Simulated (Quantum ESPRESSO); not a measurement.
# Quadrupole interaction in TaN

```
CELL_PARAMETERS angstrom
      2.93994     0.00000     0.00000
     -1.46997     2.54606     0.00000
      0.00000     0.00000     2.89018
ATOMIC_POSITIONS crystal
  Ta 0.00000 0.00000 0.50000
  N  0.66667 0.33333 0.00000
```
The geometry is a computed Materials Project entry, not a measured one. It is TaN in P-6m2; whether this form has been observed was not checked. Stability against distortions was not tested. The run has no spin polarisation.

Convention: |Vzz| is the largest principal value, η_Q = (Vxx − Vyy)/Vzz, |C_Q| = |eQVzz/h|. Cores are frozen. Ta had no test against all-electron runs. Spin–orbit coupling is left out, a limit on Ta. This crystal comes out metallic or nearly gapless here; its field gradients are sensitive to mesh and smearing.

Quadrupole moments taken as inputs (sizes, barn, from the tables of PySCF and pymatgen): ¹⁸¹Ta 3.17, ¹⁴N 0.0204.

**Question.** What do the calculations give at each independent site (field gradients by PBE PAW (JTH datasets; density from pw.x of a modified build of Quantum ESPRESSO, gradients reconstructed from it by a script), 25 Ha, k-mesh 15×15×14 through Γ)?

**Answer.** 
```tsv
site	site symmetry	Vzz (10²¹ V/m²)	η_Q	∣C_Q∣ (MHz)
Ta (atom 1)	-6m2	2.67	0.00	205 (¹⁸¹Ta)
N (atom 2)	-6m2	under 0.2	–	under 0.096 (¹⁴N)
```
